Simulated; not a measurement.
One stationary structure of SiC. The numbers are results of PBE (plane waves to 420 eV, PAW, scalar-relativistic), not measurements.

```
CELL_PARAMETERS angstrom
      0.00000     2.02817     2.02817
      2.02817     0.00000     2.02817
      2.02817     2.02817     0.00000
ATOMIC_POSITIONS crystal
  C  0.00000 0.00000 0.00000
  Si 0.50000 0.50000 0.50000
```

Q: Find the space group and the Wyckoff positions (tolerance 0.01 Å).

A: Space group Fm-3m (No. 225); a = b = c = 4.0563 Å, α = β = γ = 90.00°

```json
[
 {"atom": "C", "site": "4a", "symmetry": "m-3m", "x": "0.0000", "y": "0.0000", "z": "0.0000"},
 {"atom": "Si", "site": "4b", "symmetry": "m-3m", "x": "0.5000", "y": "0.5000", "z": "0.5000"}
]
```

This is the rock salt type.

Q: Give the shortest distances between elements (the closest pairs, up to four, under 3.6 Å).

A: C–Si 2.03 Å; Si–Si 2.87 Å; C–C 2.87 Å.

* **Volume per atom**: 8.34 Å³
* **Band gap**: zero (metallic)
* **Density of states at the Fermi level**: about 0.16 states/eV/atom (0.05 eV Fermi–Dirac broadening, 20×20×20 k-mesh)

No spin polarisation in the result.

The run could not lose the symmetry of its start; a randomly shaken copy of 4 atoms returns to this structure.

All atoms sit on sites fixed by symmetry, so only the cell could relax.

The relaxed structure has the type that SiC is known to take under pressure; here it was relaxed at zero pressure, from a generated start.
